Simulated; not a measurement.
Rb3InS3:
```cif
data_In4Rb12S12
_chemical_formula_sum 'Rb12 In4 S12'
_space_group_name_H-M_alt 'C2/m'
_space_group_IT_number 12
_space_group_name_Hall '-C 2y'
_cell_length_a 9.00500
_cell_length_b 13.68224
_cell_length_c 7.92887
_cell_angle_alpha 90.000
_cell_angle_beta 101.434
_cell_angle_gamma 90.000
loop_
_atom_site_label
_atom_site_type_symbol
_atom_site_symmetry_multiplicity
_atom_site_Wyckoff_symbol
_atom_site_fract_x
_atom_site_fract_y
_atom_site_fract_z
_atom_site_occupancy
Rb1 Rb 4 g 0.00000 0.25468 0.00000 1
Rb2 Rb 4 h 0.50000 0.17875 0.50000 1
Rb3 Rb 4 i 0.11231 0.00000 0.35502 1
In1 In 4 i 0.17576 0.50000 0.14805 1
S1 S 8 j 0.30103 0.35291 0.27539 1
S2 S 4 i 0.39948 0.00000 0.17760 1
```
(The calculation used a cell of 14 atoms; values per cell refer to that cell.)

Relaxed at zero pressure with the unnamed program at the r²SCAN level (PAW).

The volume is raised by 3 % and shape and atoms relax at that volume. What pressure results, and how do the axes share the change?

-0.6 GPa; a 0.7 %, b 1.3 %, c 0.9 %; the energy rises by 2 meV/atom.

The gap sampled on the k-mesh is 2.80 eV before. And after?

2.73 eV.

Give the new structure.


Space group C2/m (No. 12); a = 9.071 Å, b = 13.864 Å, c = 8.002 Å, α = γ = 90.00°, β = 101.49°

| atom | site | symmetry | x | y | z |
|---|---|---|---|---|---|
| Rb | 4g | 2 | 0.0000 | 0.2556 | 0.0000 |
| Rb | 4h | 2 | 0.5000 | 0.1801 | 0.5000 |
| Rb | 4i | m | 0.1129 | 0.0000 | 0.3556 |
| In | 4i | m | 0.1751 | 0.5000 | 0.1474 |
| S | 8j | 1 | 0.3005 | 0.3545 | 0.2739 |
| S | 4i | m | 0.4001 | 0.0000 | 0.1763 |

The phase is kept; no other phase was compared at this pressure.

The first step of the workflow began from a Materials Project structure, measured or hypothetical; the Crystallography Open Database copy checked does not list it. Whether it is the stable phase at ambient conditions was not checked. Symmetry was held in the r²SCAN relaxation; its stability against distortions is not shown here. Spin–orbit coupling is left out wherever it is not named.

Potentials: the later of the program's two PAW sets.
